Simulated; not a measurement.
## A decomposition energy, worked out: Zr3B

The calculation used an electronic-structure code, DFT PBE, scalar-relativistic, plane waves, PAW. Settings: cutoff 420 eV, Γ-centred meshes spaced at most about 0.3 Å⁻¹, and about 0.25 Å⁻¹ or finer for metals (2π included), Gaussian smearing. No spin polarisation.

The zero of energy is the elements' standard structures at the same level; no fitted shifts are applied.

Temperature and zero-point effects are left out.

A trial structure of Zr3B (reached from: Cu3Au (L1_2) type (Pm-3m); relaxed: space group Pm-3m (No. 221), a = 4.153 Å) has a formation energy of 0.212 eV/atom. At its composition the lowest mixture among the elements and 3 reference phases computed alike (others may be missing) consists of these:

| phase | source | ΔE_f (eV/atom) |
| --- | --- | --- |
| Zr (solid) | element | -0.001 |
| ZrB2 (P6/mmm) | Materials Project | -1.019 |

The lowest database cell of Zr (-0.001) lies slightly below the reference, hence the non-zero entry.

Question: Write the balanced decomposition and find its energy per atom, per formula unit and per mole of formula units.

Answer: Balancing Zr and B gives 2 Zr3B → 5 Zr + ZrB2. The left side holds 8 atoms, and the products take 5/8 (Zr) and 3/8 (ZrB2) of them. The mixture therefore lies at 5/8 × (-0.001) + 3/8 × (-1.019) = -0.383 eV/atom. The reaction energy is -0.383 − (0.212) = -0.595 eV/atom. Times 4 atoms that is -2.380 eV per Zr3B, and times 96.485 it is -230 kJ per mole of Zr3B. Decomposition is downhill, so the trial structure is unstable against this mixture.
